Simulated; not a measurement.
# Property card for GaNi$_{3}$C

GaNi3C:
```yaml
crystal:
  lattice:
    - [3.74649, 0.00000, 0.00000]
    - [0.00000, 3.74649, 0.00000]
    - [0.00000, 0.00000, 3.74649]
  atoms:
    - { symbol: Ga, position: [0.00000, 0.00000, 0.00000] }
    - { symbol: C, position: [0.50000, 0.50000, 0.50000] }
    - { symbol: Ni, position: [0.00000, 0.50000, 0.50000] }
    - { symbol: Ni, position: [0.50000, 0.50000, 0.00000] }
    - { symbol: Ni, position: [0.50000, 0.00000, 0.50000] }
```

Space group Pm-3m (No. 221), anti-perovskite; conventional cell a = b = c = 3.746 Å, α = β = γ = 90.00°.

Method: r²SCAN (plane waves, PAW). Geometry: relaxed at this level of theory. Other levels are named where they apply.

**Cell and energy**

- Volume per atom: 10.52 Å³
- Density: 8.14 g/cm³
- Formation energy from the elements (no fitted shifts): -0.062 eV/atom

**Electronic structure**

- Electronic character = metallic (no gap)
- Density of states at the Fermi level = 0.43 states/eV per atom (mean over ±0.08 eV)
- Gap with spin–orbit coupling = none (metallic)

**Magnetism**

- Magnetic order = non-magnetic (starting moments vanished)

**Mechanics**

* **Bulk modulus (Birch–Murnaghan fit)**: 215 GPa
* **Pressure derivative B′**: 4.6

The cell is a constructed one: a structure type filled with these elements; the Crystallography Open Database copy checked does not list it. Its standing as an ambient phase is unchecked. Symmetry was held in the r²SCAN relaxation; whether a distortion lowers the energy is not shown. The workflow began spin-polarised and lost its moments. The references are the lowest solids computed at this level, not always the standard phases. Spin–orbit coupling is left out wherever it is not named.

Potentials: the earlier of the program's two PAW sets. The files were generated under PBE; for other functionals the program regenerates the frozen cores, and for LDA and PBEsol the local potential too.
